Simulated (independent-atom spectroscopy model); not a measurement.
**X-ray reflectivity of SrTiO₃ / GaP / Si**

Model calculation of the specular X-ray reflectivity by Parratt recursion with Névot-Croce roughness and Henke factors; no beam divergence or background; θ is the grazing angle of incidence, not 2θ. Photon energy 17479.3 eV; layers from the top.

| layer | density (g/cm³) | thickness (nm) | roughness of its top (nm) |
| --- | --- | --- | --- |
| SrTiO₃ | 5.1 | 2.06 | 0.49 |
| GaP | 3.77 | 34.4 | 0.14 |
| Si | 2.33 | substrate | 0.26 |

```csv
θ (°),log₁₀ R
0.06,-0.02
0.07,-0.02
0.08,-0.03
0.09,-0.04
0.1,-0.05
0.11,-0.07
0.12,-0.12
0.13,-0.44
0.14,-0.91
0.15,-0.83
0.16,-1.28
0.17,-1.55
0.18,-1.33
0.19,-1.42
0.2,-1.78
0.21,-2.01
0.22,-1.80
0.23,-1.76
0.24,-1.95
0.25,-2.29
0.26,-2.31
0.27,-2.12
0.28,-2.11
0.29,-2.30
0.3,-2.59
0.31,-2.60
0.32,-2.42
0.33,-2.39
0.34,-2.54
0.35,-2.81
0.36,-2.89
0.37,-2.72
0.38,-2.64
0.39,-2.74
0.4,-2.98
0.41,-3.15
0.42,-3.02
0.43,-2.89
0.44,-2.92
0.45,-3.11
0.46,-3.35
0.47,-3.33
0.48,-3.16
0.49,-3.12
0.5,-3.24
0.51,-3.49
0.52,-3.62
0.53,-3.47
0.54,-3.35
0.55,-3.39
```

The reflectivity stays below one half from 0.13° on. Away from its ends the grid shows 9 minima deeper than 0.02 in log₁₀ R, and log₁₀ R is -3.4 at 0.55°.
